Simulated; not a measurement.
**CrB-type ThTl**

Level of theory: DFT, PBEsol, scalar-relativistic, no spin polarisation; plane waves to 420 eV with PAW datasets, Γ-centred 8×8×8 mesh, 0.05 eV Gaussian smearing. The datasets are the program's generated set soft_2.

```
Th Tl
1.0
     2.29711   -5.86794    0.00000
     2.29711    5.86794    0.00000
     0.00000    0.00000    4.41623
Th Tl
2 2
Direct
  0.86067 0.13933 0.25000
  0.13933 0.86067 0.75000
  0.58689 0.41311 0.25000
  0.41311 0.58689 0.75000
```

This is a trial structure; measured cells of the compound in the Crystallography Open Database are in space group Pbcm.

Problem. Which orbitals carry the states at the Fermi level, and how many states are there?

Solution. Within 0.1 eV of it: Th 6d 67 %, Tl 6p 16 %, Th 5f 12 % (shares among the projected shells; no valence p shell of Th is among them). The density of states at the Fermi level is about 4.2 states/eV per cell, averaged over 0.3 eV.

Density of states (tetrahedra, averaged over 0.3 eV; states/eV per cell of 4 atoms; energy in eV from the Fermi level; projections on Löwdin-orthogonalised atomic orbitals, summed over sites):

```tsv
E	total	Th 6d	Tl 6p	Th 5f	Tl 6s	Th 7s
-5.80	1.3	0.3	0.1	0.0	0.7	0.1
-5.50	2.6	0.6	0.3	0.1	1.4	0.1
-5.20	0.9	0.2	0.1	0.0	0.5	0.1
-4.90	0.5	0.1	0.1	0.0	0.3	0.0
-4.60	0.1	0.0	0.0	0.0	0.0	0.0
-4.30	0.0	0.0	0.0	0.0	0.0	0.0
-4.00	0.0	0.0	0.0	0.0	0.0	0.0
-3.70	0.0	0.0	0.0	0.0	0.0	0.0
-3.40	0.3	0.1	0.1	0.0	0.0	0.1
-3.10	0.7	0.2	0.3	0.0	0.0	0.2
-2.80	1.2	0.3	0.5	0.0	0.0	0.2
-2.50	1.8	0.5	0.7	0.0	0.1	0.3
-2.20	2.2	0.7	0.9	0.1	0.1	0.3
-1.90	2.5	1.0	1.0	0.1	0.1	0.3
-1.60	2.8	1.2	1.1	0.1	0.1	0.2
-1.30	2.8	1.4	1.0	0.2	0.0	0.1
-1.00	4.3	2.1	1.6	0.3	0.1	0.1
-0.70	5.7	2.7	2.1	0.5	0.1	0.1
-0.40	4.6	2.8	1.2	0.4	0.1	0.1
-0.10	5.1	3.3	0.9	0.5	0.0	0.0
0.20	3.0	2.0	0.3	0.5	0.0	0.0
0.50	2.7	1.4	0.2	0.8	0.0	0.0
0.80	3.6	1.5	0.3	1.7	0.0	0.0
1.10	9.5	2.2	0.5	6.3	0.1	0.2
```

These numbers lack spin–orbit coupling.

Timing: the PBEsol single point behind this (4 atoms in its input) took 24 s of wall time on 4 threads (processor not recorded). The program was a development build.
